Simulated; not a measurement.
## Which starts lead to the lowest LaZn₅ cell?

All numbers below come from DFT PBE, scalar-relativistic, plane waves, PAW. The screen uses 420 eV, coarse Γ-centred meshes (up to 0.6 Å⁻¹ on the start cell), Gaussian smearing of 0.2 eV, tolerances of 0.08 eV/Å and 0.8 GPa and 16 steps at most, with the symmetry of each start kept. No spin polarisation. Energies are free energies per atom, good to about 0.1 eV/atom between metallic cells, end volumes are rough, and groups of ends are read at 0.1 Å.

The candidates are structure types from databases with the species swapped and random cells on Wyckoff sites, with guessed sizes.

| # | made from | sites | V start (Å³/atom) |
| --- | --- | --- | --- |
| 1 | random sites (P-6m2) | La 1b; Zn 2i, 3j | 21.2 |
| 2 | random sites (P6/mmm) | La 1a; Zn 2d, 2c, 1b | 20.2 |
| 3 | random sites (I4/mmm) | La 2b; Zn 8i, 2a | 19.8 |
| 4 | CeMg5 cell (P-6m2) | La 1a; Zn 2h, 2g, 1d | 20.9 |
| 5 | random sites (P6mm) | La 1a; Zn 2b, 2b, 1a | 17.6 |
| 6 | random sites (P-62m) | La 1a; Zn 2e, 3g | 18.4 |
| 7 | random sites (F-43m) | La 4c; Zn 4b, 16e | 20.6 |
| 8 | random sites (P6/mmm) | La 1a; Zn 2e, 3g | 18.2 |
| 9 | random sites (I4/mmm) | La 2b; Zn 8j, 2a | 17.4 |
| 10 | CeCo5 cell (P6/mmm) | La 1a; Zn 3g, 2c | 17.4 |
| 11 | HoCu5 cell (F-43m) | La 4a; Zn 16e, 4c | 16.4 |
| 12 | CaAu5 cell (F-43m) | La 4a; Zn 4d, 16e | 16.2 |
| 13 | random sites (P-6m2) | La 1b; Zn 1a, 1c, 2i, 1e | 17.2 |
| 14 | random sites (P6/mmm) | La 1b; Zn 2c, 3f | 20.0 |
| 15 | random sites (P-43m) | La 1a; Zn 4e, 1b | 19.3 |
| 16 | random sites (P4/mmm) | La 1d; Zn 4m, 1a | 17.3 |
| 17 | random sites (P6/mmm) | La 1a; Zn 2d, 3f | 19.5 |
| 18 | random sites (P4mm) | La 1b; Zn 4d, 1b | 19.0 |
| 19 | random sites (P4/mmm) | La 1c; Zn 2f, 2e, 1a | 17.4 |
| 20 | random sites (Cmmm) | La 2a; Zn 4f, 4h, 2b | 18.2 |
| 21 | random sites (P6/mmm) | La 1b; Zn 2c, 3g | 17.2 |

Q: Which candidates end lowest after the short relaxation, and how do the others rank?

A: The lowest end has space group P6/mmm (No. 191) and 18.4 Å³/atom; only candidate 10 reaches it. The lowest start before relaxing, candidate 10, is that one. 1 other end lies within 0.1 eV/atom of it, so the top isn't resolved yet.

| # | E start (eV/atom) | E end (eV/atom) | end group | V end (Å³/atom) | finished | same end as |
| --- | --- | --- | --- | --- | --- | --- |
| 10 | 0.02 | 0.00 | P6/mmm | 18.4 | yes | - |
| 5 | 1.51 | 0.05 | P6/mmm | 19.4 | yes | - |
| 1 | 0.67 | 0.16 | P-6m2 | 20.7 | yes | - |
| 7 | 1.04 | 0.21 | F-43m | 19.3 | yes | - |
| 12 | 0.33 | 0.21 | F-43m | 19.2 | yes | 7 |
| 11 | 0.31 | 0.21 | F-43m | 19.2 | yes | 7 |
| 21 | 1.87 | 0.34 | P6/mmm | 21.1 | yes | - |
| 4 | 0.56 | 0.34 | P-6m2 | 20.7 | yes | - |
| 20 | 1.54 | 0.34 | Cmmm | 24.0 | yes | - |
| 17 | 0.47 | 0.39 | P6/mmm | 21.2 | yes | - |
| 16 | 1.56 | 0.39 | P4/mmm | 23.1 | yes | - |
| 2 | 1.64 | 0.42 | P6/mmm | 21.2 | yes | - |
| 3 | 0.74 | 0.46 | I4/mmm | 23.4 | yes | - |
| 13 | 0.98 | 0.47 | P-6m2 | 24.0 | yes | - |
| 19 | 1.06 | 0.59 | P4/mmm | 24.6 | yes | - |
| 6 | 2.18 | 0.68 | P6/mmm | 29.2 | yes | - |
| 8 | 1.89 | 0.69 | P6/mmm | 29.2 | yes | 6 |
| 18 | 7.86 | 0.73 | P4mm | 32.6 | yes | - |
| 14 | 6.85 | 0.80 | P6/mmm | 26.6 | stopped early | - |
| 9 | 3.48 | 1.00 | I4/mmm | 33.9 | yes | - |
| 15 | 2.76 | 1.10 | P-43m | 39.3 | yes | - |

Energies count from the lowest end; groups are read at 0.1 Å. Cells stopped early, at the step cap or the time limit, are upper bounds. Ends are matched loosely, so a merged end can be a slightly distorted copy, and ends listed apart can be strained forms of one structure.

The runs shown took about 5.6 CPU minutes on AMD EPYC 9R45 (Zen 5), a shared host. Some types were kept out of the candidates beforehand, so the set may lack a known form.
